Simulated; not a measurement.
Starting cell, MoP (WC type, space group P-6m2):

```yaml
crystal:
  lattice:
    - [6.48160, 0.00000, 0.00000]
    - [-1.62040, 2.80662, 0.00000]
    - [0.00000, 0.00000, 3.19537]
  atoms:
    - { symbol: Mo, position: [0.00000, 0.00000, 0.00000] }
    - { symbol: Mo, position: [0.50000, 0.00000, 0.00000] }
    - { symbol: P, position: [0.33333, 0.33333, 0.50000] }
    - { symbol: P, position: [0.83333, 0.33333, 0.50000] }
```

A phonon eigenvector at M = (0.5, 0.0, 0.0) is frozen into this cell: atom i moves by Q times the vector below, so Q is the largest atomic displacement, in Å. The cell is held. (q is in reciprocal vectors of the primitive cell; the cell shown is doubled to hold the pattern.)

```
atom       x       y      z
----  ------  ------  -----
Mo1    0.486  -0.842  0.000
Mo2   -0.486   0.842  0.000
P3    -0.500   0.866  0.000
P4     0.500  -0.866  0.000
```

Method: PBE (plane waves to 420 eV, PAW, scalar-relativistic). k mesh 8×16×15 (Γ-centred), Fermi-Dirac smearing 0.05 eV. The energy includes the smearing's −TS. With partly filled bands, energies and forces of such displacements shift with the k mesh and the smearing. MoP is run without spin polarisation. MoP was relaxed with its symmetry unable to fall. ΔE is measured from the undisplaced structure.

```csv
Q (Å),ΔE (meV/cell)
-0.100,68
-0.067,30
-0.033,8
0.000,0
0.033,8
0.067,30
0.100,68
```

Task: Which DFPT wavenumber at M = (0.5, 0.0, 0.0) belongs to this mode?
A. 374 cm⁻¹
B. 226 cm⁻¹
C. 340 cm⁻¹
D. 124 cm⁻¹

Result: D, 124 cm⁻¹. The curvature of the scan gives 123 cm⁻¹

(A displaced cell: forces are minus the slopes of the energy, force constants its curvatures, and phonons follow from these.)
